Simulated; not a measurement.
AgI:
```
CELL_PARAMETERS angstrom
      0.00000     3.07715     3.07715
      3.07715     0.00000     3.07715
      3.07715     3.07715     0.00000
ATOMIC_POSITIONS crystal
  Ag 0.00000 0.00000 0.00000
  I  0.50000 0.50000 0.50000
```

Relaxed with HSE06. Special points in fractions of this cell's reciprocal vectors: Γ (0.000, 0.000, 0.000); X (0.500, 0.000, 0.500); U (0.625, 0.250, 0.625); K (0.375, 0.375, 0.750); L (0.500, 0.500, 0.500); W (0.500, 0.250, 0.750).

Problem. List the band energies nearest the valence-band maximum at these points for DFT-HSE06 with PAW potentials.

Solution. In eV from the valence-band maximum; about four levels below and three above (degenerate sets whole), none deeper than 8.9 eV; points with the same levels are listed once.

```json
[
 {"k": "Γ", "below": "-3.80 -3.80 -3.80 -1.20 -1.20 -1.20", "above": "2.18 9.34 9.34 9.34"},
 {"k": "X", "below": "-3.53 -3.53 -3.35 -2.35 -2.35", "above": "1.86 6.59 10.60"},
 {"k": "U", "below": "-3.57 -3.02 -2.65 -1.32", "above": "3.26 7.16 9.23"},
 {"k": "L", "below": "-3.61 -3.61 -3.08 0.00 0.00", "above": "4.43 6.56 6.56"},
 {"k": "W", "below": "-3.46 -2.82 -2.82 -1.96", "above": "4.25 7.24 8.13 8.13"}
]
```

Space group Fm-3m (rock salt). This is a known high-pressure phase of the composition, computed here at zero pressure and temperature. Symmetry was held in the HSE06 relaxation; its stability against distortions is not shown here. No spin polarisation was allowed. The hybrid was solved on a coarse mesh, the path and, where they were found, the r²SCAN edge points; its band edges are the extreme levels among these. Spin–orbit coupling is left out wherever it is not named.

Potentials: the later of the program's two PAW sets.
